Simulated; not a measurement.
Data:

Bi2Te3:
```cif
data_Bi2Te3
_chemical_formula_sum 'Bi2 Te3'
_space_group_name_H-M_alt 'P 1'
_space_group_IT_number 1
_cell_length_a 4.35114
_cell_length_b 4.35114
_cell_length_c 10.56483
_cell_angle_alpha 90.000
_cell_angle_beta 90.000
_cell_angle_gamma 120.000
loop_
_space_group_symop_operation_xyz
  'x, y, z'
loop_
_atom_site_label
_atom_site_type_symbol
_atom_site_fract_x
_atom_site_fract_y
_atom_site_fract_z
_atom_site_occupancy
Bi1 Bi 0.33333 0.66667 0.19183 1
Bi2 Bi 0.66667 0.33333 0.80817 1
Te1 Te 0.00000 0.00000 0.00000 1
Te2 Te 0.33333 0.66667 0.64422 1
Te3 Te 0.66667 0.33333 0.35578 1
```

This is the PBEsol-relaxed structure.

All from plane-wave PAW PBEsol, unless another level is named. Give the formation energy from the elements (no fitted shifts).

-0.21 eV/atom.

Next, the band gap?

0.47 eV (direct).

And the hole effective mass?

0.16, 0.16, 0.23 mₑ (principal values).

And the weight of the conduction-edge state by species (Voronoi cells)?

Bi 62 %, Te 38 %.

What about the valence-band maximum?

at Γ.

Space group P-3m1 (La2O3 or Ni2Al3 type). The cell is a constructed one: a structure type filled with these elements; neither database checked (COD, Materials Project) lists it. It is not the phase usual at ambient conditions (space group No. 166). The PBEsol relaxation kept the symmetry of its start; its stability against distortions is not shown here. The references are the lowest solids computed at this level, not always the standard phases. Spin–orbit coupling is left out wherever it is not named.

Potentials: the earlier of the program's two PAW sets. The files were generated under PBE; for other functionals the program regenerates the frozen cores, and for LDA and PBEsol the local potential too.
